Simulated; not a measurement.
## Thermal properties of Al3Ni2Pt from its phonons

Theory: DFT PBE, scalar-relativistic, plane waves, PAW. Plane waves to 420 eV; Γ-centred k mesh 12×12×8; Fermi-Dirac smearing of 0.15 eV. No spin polarisation. Phonons by linear response, acoustic sum rule imposed.

Relaxed structure:
```
Al Ni Pt
1.0
     4.18587    0.00000    0.00000
    -2.09294    3.62507    0.00000
     0.00000    0.00000    5.16687
Al Ni Pt
3 2 1
Cartesian
  0.0000 2.4167 0.9553
  2.0929 1.2084 4.2116
  0.0000 0.0000 2.5834
  0.0000 2.4167 3.4446
  2.0929 1.2084 1.7223
  0.0000 0.0000 0.0000
```

The structure comes from a generated guess, relaxed at this level; another structure or a mixture of phases may lie lower. In a metal, frequencies and elastic constants depend on the k mesh and the smearing, soft modes and shear constants most. Spin–orbit coupling is left out, which matters for heavy elements. The q mesh is coarse, so values between its points are rough.

Force constants from linear response on a 2×2×1 q mesh, interpolated to a fine mesh.

Phonon density of states, in bins of 5 cm⁻¹:
```
bin centre (cm⁻¹)  share of modes (%)
              2.5                 0.0
              7.5                 0.0
             12.5                 0.0
             17.5                 0.0
             22.5                 0.1
             27.5                 0.1
             32.5                 0.1
             37.5                 0.2
             42.5                 0.3
             47.5                 0.4
             52.5                 0.7
             57.5                 0.9
             62.5                 1.1
             67.5                 1.6
             72.5                 2.4
             77.5                 2.5
             82.5                 1.8
             87.5                 2.2
             92.5                 1.4
             97.5                 2.5
            102.5                 4.7
            107.5                 2.8
            112.5                 3.5
            117.5                 4.9
            122.5                 4.1
            127.5                 2.2
            132.5                 1.5
            137.5                 1.2
            142.5                 1.6
            147.5                 1.9
            152.5                 3.0
            157.5                 0.4
            162.5                 0.0
            167.5                 0.0
            172.5                 0.0
            177.5                 0.0
            182.5                 0.0
            187.5                 0.0
            192.5                 0.0
            197.5                 0.0
            202.5                 0.0
            207.5                 0.0
            212.5                 0.0
            217.5                 0.0
            222.5                 0.0
            227.5                 0.5
            232.5                 2.5
            237.5                 2.3
            242.5                 3.7
            247.5                 1.6
            252.5                 0.6
            257.5                 0.8
            262.5                 1.3
            267.5                 1.8
            272.5                 1.7
            277.5                 2.8
            282.5                 2.7
            287.5                 2.1
            292.5                 2.4
            297.5                 2.3
            302.5                 2.4
            307.5                 1.9
            312.5                 3.0
            317.5                 5.1
            322.5                 2.1
            327.5                 0.9
            332.5                 0.8
            337.5                 0.9
            342.5                 1.7
            347.5                 1.9
            352.5                 0.0
```

Question: Give the zero-point energy per atom.

Answer: 36.7 meV.

Question: How large are the vibrational entropy and heat capacity at 300 K?

Answer: S = 3.73 k_B and C_V = 2.75 k_B per atom, 92 % of the Dulong–Petit value.

Question: Tabulate them against temperature.

Answer:
```csv
T (K),F_vib (meV/atom),S (k_B/atom),C_V (k_B/atom)
100,32.8,1.21,1.66
200,15.8,2.67,2.48
300,-12.0,3.73,2.75
400,-47.7,4.54,2.85
500,-89.7,5.18,2.90
600,-136.7,5.71,2.93
700,-188.0,6.17,2.95
800,-242.8,6.56,2.96
900,-300.9,6.91,2.97
1000,-361.8,7.22,2.98
```

Run time: the PBE phonon run behind this took 72 min of wall time on one thread of Intel Xeon at 2.7 GHz, with a peak memory of 1.9 GiB. Launch command: `dft run input.yaml --threads 1 --pin off --max-ram 2560MiB --backend cpu --events-out ev --progress --plain --runs-dir out`. The host was shared, and the program was a development build.
